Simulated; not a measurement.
The relaxed structure here is a generated cell of CdS: the first start was made by placing the elements on the sites of a structure type, and the end was not matched to a known phase here, so it may be hypothetical. Known forms of CdS include space group No. 186, 216.

One stationary structure of CdS. Space group P-6m2 (No. 187), AFLOW prototype AB_hP2_187_d_a (B_h, as in WC). The numbers are results of PBEsol (plane waves to 420 eV, PAW, scalar-relativistic), not measurements.

```cif
data_CdS
_chemical_formula_sum 'Cd1 S1'
_space_group_name_H-M_alt 'P-6m2'
_space_group_IT_number 187
_space_group_name_Hall 'P -6 2'
_cell_length_a 3.71634
_cell_length_b 3.71634
_cell_length_c 3.38864
_cell_angle_alpha 90.000
_cell_angle_beta 90.000
_cell_angle_gamma 120.000
loop_
_atom_site_label
_atom_site_type_symbol
_atom_site_symmetry_multiplicity
_atom_site_Wyckoff_symbol
_atom_site_fract_x
_atom_site_fract_y
_atom_site_fract_z
_atom_site_occupancy
Cd1 Cd 1 a 0.00000 0.00000 0.00000 1
S1 S 1 d 0.33333 0.66667 0.50000 1
```

- Volume per atom: 20.27 Å³
- Band gap: no gap (metallic)
- Density of states at the Fermi level: about 0.17 states/eV/atom (0.05 eV Fermi–Dirac broadening, 14×14×14 k-mesh)
- Shortest distances: Cd–S 2.73 Å; S–S 3.39 Å; Cd–Cd 3.39 Å
- k-mesh: 14×14×14

Band energies at high-symmetry points (eV from the Fermi level; labels of this space group; no spin-orbit coupling), from −5 eV up to 4.7 eV:

| point | energies |
|---|---|
| Γ | -1.32 -0.78 -0.78 -0.11 |
| M | -2.20 -0.06 2.17 |
| K | -4.14 0.12 |
| A | -0.28 -0.28 4.17 |
| L | -4.10 -3.67 -0.43 -0.32 |
| H | -3.61 -3.58 -1.51 0.18 1.78 |

No spin polarisation in the result.

The run could not lose the symmetry of its start, so the end can be a saddle point.

All atoms sit on sites fixed by symmetry, so only the cell could relax.
